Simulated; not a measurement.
### Question
PbF₄ in space group I4/mmm (No. 139; Pb on 2a, F on 4e, F on 4c) is relaxed with r²SCAN+D4 in a plane-wave PAW code. What lattice parameters of the conventional cell result?

### Answer
a = 4.285 Å, c = 7.848 Å.

### Question
Give the free coordinates with the occupied sites.

### Answer
In one choice of origin and axes:

```tsv
atom	site	symmetry	x	y	z
Pb	2a	4/mmm	0.0000	0.0000	0.0000
F	4e	4mm	0.0000	0.0000	0.2511
F	4c	mmm.	0.0000	0.5000	0.0000
```

### Question
Is it a metal or does it have a gap at this level?

### Answer
A gap of 2.72 eV, indirect.

The workflow started from a Materials Project entry (that database holds measured and hypothetical structures alike); the Crystallography Open Database files this formula in space group No. 139, but the cells were not matched. Whether it is the stable phase at ambient conditions was not checked. The cell was relaxed with r²SCAN+D4 under the symmetry of its start; whether a distortion lowers the energy is not shown. Spin–orbit coupling is left out wherever it is not named.

Potentials: the later of the program's two PAW sets.
